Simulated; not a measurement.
ScCuO$_{2}$:
```yaml
crystal:
  lattice:
    - [1.61134, 0.93031, 5.68496]
    - [-1.61134, 0.93031, 5.68496]
    - [0.00000, -1.86061, 5.68496]
  atoms:
    - { symbol: Sc, position: [0.50000, 0.50000, 0.50000] }
    - { symbol: Cu, position: [0.00000, 0.00000, 0.00000] }
    - { symbol: O, position: [0.89259, 0.89259, 0.89259] }
    - { symbol: O, position: [0.10741, 0.10741, 0.10741] }
```

Relaxed with HSE06. Special points in fractions of this cell's reciprocal vectors: Γ (0.000, 0.000, 0.000); T (0.500, 0.500, 0.500); H2 (0.815, 0.185, 0.500); H0 (0.500, -0.185, 0.185); L (0.500, 0.000, 0.000); S0 (0.342, -0.342, 0.000); S2 (0.658, 0.000, 0.342); F (0.500, 0.000, 0.500).

Problem. List the band energies nearest the valence-band maximum at these points for HSE06 (plane waves, PAW).

Solution. In eV from the valence-band maximum; about four levels below and three above (degenerate sets whole), none deeper than 8.9 eV; points with the same levels are listed once.

| k | below | above |
|---|---|---|
| Γ | -2.12 -2.12 -1.69 -1.69 | 4.05 5.15 5.15 |
| T | -2.12 -2.12 -0.82 -0.82 | 5.12 5.12 5.51 |
| H2 | -1.95 -1.55 -1.25 -0.01 | 4.76 5.76 5.99 |
| L | -1.67 -1.26 -1.19 -0.05 | 3.63 5.29 6.41 |
| S0 | -1.97 -1.56 -1.24 0.00 | 4.72 5.81 5.93 |
| F | -1.70 -1.67 -1.48 -0.20 | 4.74 4.75 5.87 |

Space group R-3m. The workflow started from a Materials Project entry (that database holds measured and hypothetical structures alike); the Crystallography Open Database files this formula in space group No. 166, but the cells were not matched. Whether it is the stable phase at ambient conditions was not checked. The HSE06 relaxation kept the symmetry of its start; its stability against distortions is not shown here. No spin polarisation was allowed. The hybrid was solved on a coarse mesh, the path and, where they were found, the r²SCAN edge points; its band edges are the extreme levels among these.

Potentials: the later of the program's two PAW sets.
